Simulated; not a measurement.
Input file for the program:

Input:
```yaml
crystal:
  lattice:
    - [3.6898685245, 0.0, 0.0]
    - [-1.8449342622, 3.1955198788, 0.0]
    - [0.0, 0.0, 46.0]
  periodic: [true, true, false]
  atoms:
    - { symbol: As, position: [0.3333333333, 0.6666666667, 0.3921063657] }
    - { symbol: Si, position: [0.6666666667, 0.3333333333, 0.4163242613] }
    - { symbol: As, position: [0.6666666667, 0.3333333333, 0.4675106103] }
    - { symbol: Mo, position: [0.0, 0.0, 0.5] }
    - { symbol: As, position: [0.6666666667, 0.3333333333, 0.5324893897] }
    - { symbol: Si, position: [0.6666666667, 0.3333333333, 0.5836757387] }
    - { symbol: As, position: [0.3333333333, 0.6666666667, 0.6078936343] }
kpoints:
  mp_grid: { grid: [12, 12, 1] }
basis: { xc_grid: 2 }
hamiltonian:
  xc: pbe
  pseudopotentials: { kind: paw }
scf:
  occupations: { method: gaussian, width: 0.005 }
relax:
  f_tol: 0.005
  max_steps: 150
output:
  eigenvalues: true
  stress: true
  write_potential: true
  volumetric_format: []
```

Output (shortened):

```
WARN output.stress: scf.convergence.dr2_threshold = 2.5e-8 eV (the default of a walk held to its f_tol) is looser than the 7e-10 eV advised for a printed …
Pseudopotential: As, paw, valence charge 15
Pseudopotential: Si, paw, valence charge 4
Pseudopotential: Mo, paw, valence charge 14
Functional definition: PBE
Crystal: 7 atoms, lattice volume = 542.388 Å³
Basis set: ecut = 420 eV, 10605 PW (Γ), exchange–correlation on 50×50×640 points (8 copies of the dense FFT grid, shifted against one another)
Bands: 50, of which v1, the nominal top of the filled ones, is band 41 counted from 1 (40 counted from 0)
Symmetry: 12 space group operations
Space group: P-6m2 (ITA 187), of the structure as read, at distance tolerance 8.2e-5 Å
k-points: 19 of 144 (time reversal used)
SCF iter   1: F=—  HF=-25652.914367 eV  |F-HF|=—  |Δ(HF+E_count)|=         —  Δρ=4.52e-3  dr2=8.76e-1  ethr=1.77e-3  ⟨swp⟩=12.7  Hψ=5345  notcnv=0
preconditioner: auto → Resta (q_TF=auto, 1.991 Å⁻¹)
SCF iter   2: F=—  HF=-25653.061240 eV  |F-HF|=—  |Δ(HF+E_count)|=   1.47e-1  Δρ=8.90e-3  dr2=2.70e0  ethr=1.07e-3  ⟨swp⟩=4.2  Hψ=1732  notcnv=0  defer=52  recentre
SCF iter   3: F=—  HF=-25652.836175 eV  |F-HF|=—  |Δ(HF+E_count)|=   2.25e-1  Δρ=1.52e-3  dr2=2.36e-2  ethr=1.07e-3  ⟨swp⟩=3.7  Hψ=1548  notcnv=0  defer=53
SCF iter   4: F=—  HF=-25652.830784 eV  |F-HF|=—  |Δ(HF+E_count)|=   5.39e-3  Δρ=6.81e-4  dr2=3.57e-3  ethr=2.88e-5  ⟨swp⟩=4.2  Hψ=1831  notcnv=0  defer=52
SCF iter   5: F=—  HF=-25652.830633 eV  |F-HF|=—  |Δ(HF+E_count)|=   1.50e-4  Δρ=1.67e-4  dr2=3.09e-4  ethr=4.36e-6  ⟨swp⟩=3.5  Hψ=1952  notcnv=0  defer=52
SCF iter   6: F=—  HF=-25652.830698 eV  |F-HF|=—  |Δ(HF+E_count)|=   6.47e-5  Δρ=1.17e-4  dr2=2.11e-4  ethr=3.77e-7  ⟨swp⟩=3.1  Hψ=1810  notcnv=0  defer=52
SCF iter   7: F=—  HF=-25652.830651 eV  |F-HF|=—  |Δ(HF+E_count)|=   4.66e-5  Δρ=3.63e-5  dr2=1.56e-5  ethr=2.57e-7  ⟨swp⟩=2.4  Hψ=1251  notcnv=0  defer=52
SCF iter   8: F=—  HF=-25652.830650 eV  |F-HF|=—  |Δ(HF+E_count)|=   1.45e-6  Δρ=8.66e-6  dr2=6.28e-7  ethr=7.62e-10  ⟨swp⟩=26.7  Hψ=11293  notcnv=0
SCF iter   9: F=-25652.830650 eV  HF=-25652.830650 eV  |F-HF|=7.08e-9  |Δ(HF+E_count)|=   2.42e-8  Δρ=2.28e-6  dr2=3.60e-8  ethr=7.62e-10  ⟨swp⟩=14.1  Hψ=7656  notcnv=0
SCF 1 converged in 9 iterations: F = -25652.830650 eV  dr2 = 3.60e-8
relax step   1: F+E_penalty+E_count = -25652.83065004 eV  Δ(F+E_penalty+E_count) = +0.000e0 eV  max|allowed force component| = 3.286e-1 eV/Å  Δτ_max = 0.0000 Å  (9 SCF iters, dr2 threshold 6.25e-7 eV, accepted)
Crystal: 7 atoms, lattice volume = 542.388 Å³
iter 1 solved again at ethr=4.33e-5 eV; its pass at ethr=3.10e-3 eV (dr2=3.55e-2 eV) is discarded
SCF iter   1: F=—  HF=-25652.827817 eV  |F-HF|=—  |Δ(HF+E_count)|=         —  Δρ=3.02e-3  dr2=3.76e-2  ethr=4.33e-5  ⟨swp⟩=3.2  Hψ=3581  notcnv=0  defer=55
preconditioner: auto → Resta (q_TF=auto, 1.991 Å⁻¹)
SCF iter   2: F=—  HF=-25652.829033 eV  |F-HF|=—  |Δ(HF+E_count)|=   1.22e-3  Δρ=1.85e-3  dr2=4.66e-2  ethr=4.33e-5  ⟨swp⟩=3.6  Hψ=1424  notcnv=0  defer=55
SCF iter   3: F=—  HF=-25652.827396 eV  |F-HF|=—  |Δ(HF+E_count)|=   1.64e-3  Δρ=1.50e-3  dr2=2.83e-2  ethr=4.33e-5  ⟨swp⟩=3.7  Hψ=1648  notcnv=0  defer=55
SCF iter   4: F=—  HF=-25652.825360 eV  |F-HF|=—  |Δ(HF+E_count)|=   2.04e-3  Δρ=4.52e-4  dr2=2.01e-3  ethr=3.45e-5  ⟨swp⟩=2.6  Hψ=1460  notcnv=0  defer=55
SCF iter   5: F=—  HF=-25652.825296 eV  |F-HF|=—  |Δ(HF+E_count)|=   6.39e-5  Δρ=8.81e-5  dr2=8.63e-5  ethr=2.45e-6  ⟨swp⟩=3.0  Hψ=1484  notcnv=0  defer=55
SCF iter   6: F=—  HF=-25652.825292 eV  |F-HF|=—  |Δ(HF+E_count)|=   3.64e-6  Δρ=3.38e-5  dr2=1.08e-5  ethr=1.05e-7  ⟨swp⟩=3.1  Hψ=1508  notcnv=0  defer=55
SCF iter   7: F=-25652.825293 eV  HF=-25652.825293 eV  |F-HF|=4.20e-7  |Δ(HF+E_count)|=   9.06e-7  Δρ=1.14e-5  dr2=1.12e-6  ethr=8.23e-9  ⟨swp⟩=28.3  Hψ=11605  notcnv=0
SCF 2 converged in 7 iterations: F = -25652.825293 eV  dr2 = 1.12e-6
relax step   2: F+E_penalty+E_count = -25652.82529287 eV  Δ(F+E_penalty+E_count) = +5.357e-3 eV  max|allowed force component| = 5.010e-1 eV/Å  Δτ_max = 0.0890 Å  (7 SCF iters, dr2 threshold 6.75e-6 eV, rejected (line search))
Crystal: 7 atoms, lattice volume = 542.388 Å³
SCF iter   1: F=—  HF=-25652.846021 eV  |F-HF|=—  |Δ(HF+E_count)|=         —  Δρ=1.75e-3  dr2=1.14e-2  ethr=1.56e-4  ⟨swp⟩=5.9  Hψ=2184  notcnv=0  defer=54
preconditioner: auto → Resta (q_TF=auto, 1.991 Å⁻¹)
SCF iter   2: F=—  HF=-25652.845822 eV  |F-HF|=—  |Δ(HF+E_count)|=   1.99e-4  Δρ=1.03e-3  dr2=1.04e-2  ethr=1.39e-5  ⟨swp⟩=3.6  Hψ=1677  notcnv=0  defer=54
SCF iter   3: F=—  HF=-25652.846331 eV  |F-HF|=—  |Δ(HF+E_count)|=   5.09e-4  Δρ=9.61e-4  dr2=1.55e-2  ethr=1.27e-5  ⟨swp⟩=3.8  Hψ=1605  notcnv=0  defer=54
SCF iter   4: F=—  HF=-25652.845066 eV  |F-HF|=—  |Δ(HF+E_count)|=   1.27e-3  Δρ=9.72e-5  dr2=1.27e-4  ethr=1.27e-5  ⟨swp⟩=3.5  Hψ=1475  notcnv=0  defer=54
SCF iter   5: F=—  HF=-25652.845031 eV  |F-HF|=—  |Δ(HF+E_count)|=   3.48e-5  Δρ=5.73e-5  dr2=4.23e-5  ethr=1.55e-7  ⟨swp⟩=3.7  Hψ=1700  notcnv=0  defer=54
SCF iter   6: F=—  HF=-25652.845070 eV  |F-HF|=—  |Δ(HF+E_count)|=   3.85e-5  Δρ=2.56e-5  dr2=3.62e-6  ethr=5.15e-8  ⟨swp⟩=2.8  Hψ=1333  notcnv=0  defer=54
SCF iter   7: F=—  HF=-25652.845071 eV  |F-HF|=—  |Δ(HF+E_count)|=   1.11e-6  Δρ=7.42e-6  dr2=4.58e-7  ethr=4.41e-9  ⟨swp⟩=3.0  Hψ=1468  notcnv=0  defer=54
SCF iter   8: F=-25652.845071 eV  HF=-25652.845071 eV  |F-HF|=9.80e-9  |Δ(HF+E_count)|=   8.24e-8  Δρ=1.62e-6  dr2=1.61e-8  ethr=1.22e-10  ⟨swp⟩=25.8  Hψ=9734  notcnv=0
SCF 3 converged in 8 iterations: F = -25652.845071 eV  dr2 = 1.61e-8
relax step   3: F+E_penalty+E_count = -25652.84507097 eV  Δ(F+E_penalty+E_count) = -1.442e-2 eV  max|allowed force component| = 1.305e-2 eV/Å  Δτ_max = 0.0434 Å  (8 SCF iters, accepted)
Crystal: 7 atoms, lattice volume = 542.388 Å³
SCF iter   1: F=—  HF=-25652.845059 eV  |F-HF|=—  |Δ(HF+E_count)|=         —  Δρ=7.04e-5  dr2=2.06e-5  ethr=2.16e-7  ⟨swp⟩=3.5  Hψ=1856  notcnv=0  defer=54
preconditioner: auto → Resta (q_TF=auto, 1.991 Å⁻¹)
SCF iter   2: F=—  HF=-25652.845103 eV  |F-HF|=—  |Δ(HF+E_count)|=   4.43e-5  Δρ=4.25e-5  dr2=2.54e-5  ethr=2.51e-8  ⟨swp⟩=3.0  Hψ=1396  notcnv=0  defer=54
SCF iter   3: F=—  HF=-25652.845103 eV  |F-HF|=—  |Δ(HF+E_count)|=   3.86e-7  Δρ=3.65e-5  dr2=2.05e-5  ethr=2.51e-8  ⟨swp⟩=3.0  Hψ=1335  notcnv=0  defer=54
SCF iter   4: F=—  HF=-25652.845101 eV  |F-HF|=—  |Δ(HF+E_count)|=   1.58e-6  Δρ=5.85e-6  dr2=1.46e-7  ethr=2.50e-8  ⟨swp⟩=2.3  Hψ=1215  notcnv=0  defer=54
SCF iter   5: F=—  HF=-25652.845101 eV  |F-HF|=—  |Δ(HF+E_count)|=   6.88e-8  Δρ=3.42e-6  dr2=1.60e-7  ethr=1.78e-10  ⟨swp⟩=3.9  Hψ=1633  notcnv=0  defer=54
SCF iter   6: F=-25652.845101 eV  HF=-25652.845101 eV  |F-HF|=1.41e-8  |Δ(HF+E_count)|=   1.31e-8  Δρ=9.76e-7  dr2=1.91e-8  ethr=3.05e-11  ⟨swp⟩=18.1  Hψ=8567  notcnv=0
SCF 4 converged in 6 iterations: F = -25652.845101 eV  dr2 = 1.91e-8
relax step   4: F+E_penalty+E_count = -25652.84510130 eV  Δ(F+E_penalty+E_count) = -3.033e-5 eV  max|allowed force component| = 1.161e-3 eV/Å  Δτ_max = 0.0023 Å  (6 SCF iters, accepted)
WARN: The output density's exchange-correlation potential varies sharply where the density is thin …
the relaxation is at rest under the 12 symmetry operations that the run kept from its start: a minimum is not shown …
SCF converged after 6 iterations
Free energy (F): -25652.845101 eV
Harris-Foulkes:  -25652.845101 eV  (|F-HF|=1.41e-8)
Internal energy: -25652.845101 eV  (E = F + TS)
E sigma→0 (E₀):  -25652.845101 eV
Fermi energy:    -4.717282 eV
--- Per-component energies (eV) ---
  E_band       = -2316.899396
  E_kinetic    = 930.774163
  E_local      = -403139.783462  (includes V_loc(G=0)·N_el)
  E_nonlocal   = -2486.884195
  E_hartree    = 201119.201176
  E_xc         = -608.810958
  E_vxc        = -636.964263  (∫ρ·V_xc dr)
  E_paw        = -11568.479026  (= ΣΔE_a)
  E_vpaw       = 777.593408  (= ΣTr[D̂ρ^β])
  E_aug_tail   = 0.000090  (compensation charges beyond the density's cutoff)
  E_ewald      = 190101.137110
  E_smearing   =  0.000000  (= −TS)
  E_closure    =  0.000000  (closes the sum)
  Σ components = -25652.845101   (vs F -25652.845101, Δ=0.00e0)
  [band-id]    e_kinetic+e_local+e_nonlocal+2·e_hartree+e_vxc+e_vpaw+e_augmentation_tail = -2316.861907   (vs E_band -2316.899396, Δ=3.75e-2)
--- Forces (eV/Å), atoms counted from 1 ---
  atom   1  As     0.00000000     0.00000000     0.00027848
  atom   2  Si     0.00000000     0.00000000     0.00094755
  atom   3  As     0.00000000     0.00000000    -0.00116138
  atom   4  Mo     0.00000000     0.00000000     0.00000000
  atom   5  As     0.00000000     0.00000000     0.00116138
  atom   6  Si     0.00000000     0.00000000    -0.00094755
  atom   7  As     0.00000000     0.00000000    -0.00027848
  max |Σ_I F_I| component: 5.67e-17 eV/Å
--- 2D stress c σ (N/m, compression-positive) ---
       -4.320329       0.000000       0.000000
        0.000000      -4.320329       0.000000
        0.000000       0.000000       0.000000
  P = ½ c Tr σ = -4.3203 N/m
--- Band table (eV; the first three rows and the last of 19) ---
  k-point 0: bands = ["-65.7224", "-40.2348", "-40.2348", "-40.2348", "-40.2348", "-40.2205", "-40.2205", "-40.1846", "-40.1846", "-40.1846", "-40.1846", "-40.1683", "-40.1683", "-40.1573", "-40.1440", "-40.1265", "-40.1265", "-40.1005", "-40.1005", …
  k-point 1: bands = ["-65.7221", "-40.2348", "-40.2348", "-40.2345", "-40.2345", "-40.2212", "-40.2176", "-40.1847", "-40.1847", "-40.1846", "-40.1846", "-40.1681", "-40.1681", "-40.1571", "-40.1453", "-40.1279", "-40.1265", "-40.1003", "-40.0997", …
  k-point 2: bands = ["-65.7212", "-40.2348", "-40.2348", "-40.2338", "-40.2338", "-40.2232", "-40.2094", "-40.1850", "-40.1850", "-40.1846", "-40.1846", "-40.1677", "-40.1677", "-40.1565", "-40.1505", "-40.1306", "-40.1266", "-40.0994", "-40.0973", …
  k-point 18: bands = ["-65.7168", "-40.2467", "-40.2332", "-40.2332", "-40.2321", "-40.2321", "-40.1864", "-40.1856", "-40.1856", "-40.1856", "-40.1855", "-40.1657", "-40.1657", "-40.1596", "-40.1329", "-40.1326", "-40.1274", "-40.0956", "-40.0859", …
  ° read free of the cell's end (the report's vacuum.weakly_bound_levels)
--- Relaxed structure (4 steps of the walk, 3 accepted, 0 SCFs on fresh bases) ---
  F+E_penalty+E_count = -25652.84510130 eV   max|allowed force component| = 1.161e-3 eV/Å
  cell:  # Å, volume = 542.3882 Å³
    - [3.68986852447598, -2.886749519852928e-11, 0.0]
    - [-1.84493426221299, 3.1955198788352353, 0.0]
    - [0.0, 0.0, 46.0]
  atoms:
    - { symbol: As, position: [0.3333333333333333, 0.6666666666666667, 0.39309834373825137] }
    - { symbol: Si, position: [0.6666666666666667, 0.3333333333333333, 0.41673278759016136] }
    - { symbol: As, position: [0.6666666666666667, 0.3333333333333333, 0.4680121096757751] }
    - { symbol: Mo, position: [-5.286776307823468e-17, -4.758098676895718e-17, 0.5000000000000001] }
    - { symbol: As, position: [0.6666666666666667, 0.3333333333333333, 0.5319878903242252] }
    - { symbol: Si, position: [0.6666666666666667, 0.3333333333333333, 0.5832672124098389] }
    - { symbol: As, position: [0.3333333333333333, 0.6666666666666667, 0.606901656261749] }
```

Cost: very roughly 180 core-seconds on shared cores.

This run is a variant of the relaxed cell: strain +2 % along x, +2 % along y, atoms relaxed.

The layer was typed in or built on a layer type; whether it exists free-standing was not checked. The strained cell keeps its size and symmetry.

Potentials: the later of the program's two PAW sets.

The program is a plane-wave DFT code.
